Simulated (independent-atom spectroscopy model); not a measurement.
Model calculation of the specular X-ray reflectivity by Parratt recursion with Névot-Croce roughness and Henke factors; no beam divergence or background; θ is the grazing angle of incidence, not 2θ. Photon energy 10000 eV (λ = 1.2398 Å).

Q: A film of WSe₂ lies on SrTiO₃ (density 5.12 g/cm³, roughness 0.14 nm). What thickness, density and surface roughness give this curve?

| θ (°) | log₁₀ R |
| --- | --- |
| 0.09 | -0.01 |
| 0.13 | -0.02 |
| 0.17 | -0.03 |
| 0.21 | -0.04 |
| 0.25 | -0.06 |
| 0.29 | -0.13 |
| 0.33 | -0.59 |
| 0.37 | -1.34 |
| 0.41 | -1.24 |
| 0.45 | -1.86 |
| 0.49 | -2.27 |
| 0.53 | -1.97 |
| 0.57 | -2.21 |
| 0.61 | -3.01 |
| 0.65 | -2.91 |
| 0.69 | -2.63 |
| 0.73 | -2.88 |
| 0.77 | -3.78 |
| 0.81 | -3.64 |
| 0.85 | -3.23 |
| 0.89 | -3.38 |
| 0.93 | -4.18 |
| 0.97 | -4.57 |
| 1.01 | -3.80 |
| 1.05 | -3.80 |
| 1.09 | -4.34 |
| 1.13 | -5.49 |
| 1.17 | -4.37 |
| 1.21 | -4.21 |
| 1.25 | -4.50 |
| 1.29 | -5.18 |
| 1.33 | -4.89 |
| 1.37 | -4.61 |
| 1.41 | -4.71 |
| 1.45 | -5.07 |
| 1.49 | -5.18 |
| 1.53 | -4.97 |
| 1.57 | -4.96 |
| 1.61 | -5.14 |
| 1.65 | -5.30 |

A: The curve was made with thickness 19.7 nm, density 9.13 g/cm³ and roughness 0.89 nm. In a fit the fringe spacing fixes the thickness, the fringe contrast, and the critical angle where the film's is the higher one, the density, and the decay at high angle the roughness. Three successive clear minima on this grid, from 1.13° to 1.49°, give λ/(2Δsin θ) ≈ 20 nm without a refraction correction.
